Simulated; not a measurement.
## How far is this CaPb from the hull?

The calculation used DFT PBE, scalar-relativistic, plane waves, PAW. All cells share a 420 eV cutoff and Γ-centred k meshes spaced at most about 0.3 Å⁻¹ (about 0.25 or finer for metals, 2π included). No spin polarisation.

The zero of energy is the elements' standard structures at the same level; no fitted shifts are applied.

Temperature and zero-point effects are left out. Spin–orbit coupling, which can matter for Pb, is left out.

The competitors are the elements and 3 reference phases of this chemical system (from databases or known types: Ca2Pb, CaPb, CaPb3), relaxed at the same level; other known phases may be missing.

The candidate was reached from: ordered superstructure of fcc.

```
Ca Pb
1.0
     4.43532    0.00000    0.00000
     0.00000    4.43532    0.00000
     0.00000    0.00000    6.77092
Ca Pb
2 2
Direct
  0.50000 0.00000 0.15699
  0.00000 0.50000 0.84301
  0.50000 0.00000 0.63050
  0.00000 0.50000 0.36950
```

Problem. Is it stable, and against what?

Solution. Not the lowest form: another structure of the same formula lies lower. Its formation energy is -0.257 eV/atom. The lowest competing phase at this composition is this:

```csv
phase,space group,source,share of atoms,ΔE_f (eV/atom)
CaPb,P4/mmm (No. 123),Materials Project,1.0000,-0.528
```

The candidate lies 0.27 eV/atom above this phase. The candidate matches no cell in the subsets of the Crystallography Open Database and the Materials Project at hand. The margin is far too high for a likely synthesis.
